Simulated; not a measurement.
RbBr (CsCl type, Pm-3m) under volume change, the unnamed program at the PBE level (PAW), scaled uniformly.

```tsv
V (Å³/atom)	E − E(relaxed) (meV/atom)	P (GPa)	gap on the k-mesh (eV)
33.630	15.7	1.66	4.26
34.738	6.5	1.00	4.14
35.847	1.5	0.46	4.04
36.956	0.0	0.00	3.94
38.064	1.4	-0.38	3.85
39.173	5.2	-0.70	3.76
40.282	11.0	-0.97	3.68
```

### Question
What does a third-order Birch–Murnaghan fit give for V₀, B₀ and B′?

### Answer
V₀ = 36.96 Å³/atom, B₀ = 13.9 GPa, B′ = 4.9.

### Question
How does the gap respond to pressure near equilibrium?

### Answer
dE_g/d ln V ≈ -3.2 eV, so dE_g/dP = −(dE_g/d ln V)/B₀ ≈ 230 meV/GPa (for the gap sampled on this mesh).

The first step of the workflow began from a Materials Project structure, measured or hypothetical; the Crystallography Open Database copy checked does not list it. COD files the formula under space group No. 225, so this cell is another polymorph or a model. Whether it is the stable phase at ambient conditions was not checked. The cell was relaxed with PBE under the symmetry of its start; its stability against distortions is not shown here. Spin–orbit coupling is left out wherever it is not named.

Potentials: the later of the program's two PAW sets.
